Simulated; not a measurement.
A generator proposed this cell of GdNbO₃.

```cif
data_structure
_symmetry_space_group_name_H-M 'Pm-3m'
_symmetry_Int_Tables_number 221
_cell_length_a 3.8867
_cell_length_b 3.8867
_cell_length_c 3.8867
_cell_angle_alpha 90.000
_cell_angle_beta 90.000
_cell_angle_gamma 90.000
_cell_volume 58.72
loop_
_atom_site_label
_atom_site_type_symbol
_atom_site_symmetry_multiplicity
_atom_site_Wyckoff_symbol
_atom_site_fract_x
_atom_site_fract_y
_atom_site_fract_z
_atom_site_occupancy
Gd1 Gd 1 a 0.00000 0.00000 0.00000 1
Nb1 Nb 1 b 0.50000 0.50000 0.50000 1
O1 O 3 c 0.00000 0.50000 0.50000 1
```

Level of theory: DFT PBE, scalar-relativistic, plane waves, PAW. Settings: cutoff 420 eV, Γ-centred mesh 4×4×4 on the computed 5-atom cell, Gaussian smearing of 0.10 eV; collinear spin from starting moments 7.0 0.0 0.0 0.0 0.0 μB.

The zero of energy is the elements' standard structures at the same level (O₂ as a molecule); no fitted shifts are applied.

Question: How far from equilibrium is it?

Answer: The pressure is 27.8 GPa (it wants to expand), the largest force is 0.00 eV/Å (symmetry fixes the atoms), and the energy is −2.43 eV/atom against the elements. The shortest distance is 1.94 Å.

Question: How much does it gain on relaxing, and where does it end?

Answer: Relaxing gains about 0.15 eV/atom (the start's value is from the coarse mesh, so the gain is rough) in 11 ionic steps and ends at −2.58 eV/atom on the finer mesh. The symmetry stays Pm-3m (No. 221). The end has the cubic perovskite type. The volume per atom grows by 12.4 %, from 11.7 to 13.2 Å³. The shortest distance goes from 1.94 Å (Nb–O) to 2.02 Å (Nb–O). Conventional cell: a = 4.041 Å. Gd is surrounded by 12 O at 2.86 Å and 8 Nb at 3.50 Å; around Nb lie 6 O at 2.02 Å and 8 Gd at 3.50 Å; O has 2 Nb at 2.02 Å, 4 Gd at 2.86 Å and 8 O at 2.86 Å.

The last run used collinear spin, a 10×10×10 mesh for its 5-atom cell and Gaussian smearing of 0.10 eV. No Hubbard U is applied to the open shell of Gd. Another magnetic order may lie lower. The relaxation can't lower the symmetry of the start. Symmetry constrained the relaxation, so the result can be a saddle point.

Wall times with 5 atoms in the input, where recorded: PBE single point, 12 s; PBE cell relaxation (2 runs), 65 s to 3.1 min each. They ran on one thread of AMD EPYC (Zen 3). Launch command: `dft run input.yaml --threads 1 --pin off --max-ram 2560MiB --backend cpu --events-out ev --progress --plain --runs-dir out`. This isn't a like-for-like benchmark. The hosts were shared with other jobs. The program was a development build.
